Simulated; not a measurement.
The relaxed structure here is a generated cell of CuI: the first start was made by placing the elements on the sites of a structure type, and the end was not matched to a known phase here, so it may be hypothetical. Known forms of CuI include space group No. 216.

One stationary structure of CuI. Space group P-6m2 (No. 187), AFLOW prototype AB_hP2_187_d_a (B_h, as in WC). All values below come from PBE (plane waves to 420 eV, PAW, scalar-relativistic).

Space group P-6m2 (No. 187); a = b = 3.9509 Å, c = 3.6852 Å, α = β = 90.00°, γ = 120.00°

```csv
atom,site,symmetry,x,y,z
Cu,1a,-6m2,0.0000,0.0000,0.0000
I,1f,-6m2,0.6667,0.3333,0.5000
```

| Item | Result |
|---|---|
| Volume per atom | 24.91 Å³ |
| Band gap | zero (metallic) |
| Density of states at the Fermi level | about 0.29 states/eV/atom (0.05 eV Fermi–Dirac broadening, 14×14×13 k-mesh) |
| Shortest distances | Cu–I 2.93 Å |
| k-mesh | 14×14×13 |

Band energies at high-symmetry points (eV from the Fermi level; labels of this space group; no spin-orbit coupling), from −5 eV up to 5.0 eV:

```
point                                                    energies
-----  ----------------------------------------------------------
Γ            -2.68 -2.68 -2.00 -1.96 -1.60 -1.60 -0.54 -0.54 0.32
M                  -2.79 -2.54 -1.94 -1.64 -1.47 -1.44 -0.03 2.01
K                   -4.48 -2.53 -1.70 -1.66 -1.58 -1.55 0.17 4.78
A             -2.34 -2.34 -1.77 -1.77 -1.42 -0.33 -0.33 4.17 4.86
L       -4.66 -3.06 -1.56 -1.54 -1.42 -1.29 -0.24 -0.13 4.43 4.83
H      -4.87 -4.14 -4.01 -1.67 -1.45 -1.44 -1.17 -0.53 -0.02 1.82
```

No spin polarisation in the result.

The run could not lower the symmetry of its start; a shaken copy of this end point relaxes with PBE to F-43m (No. 216), 0.41 eV/atom lower.
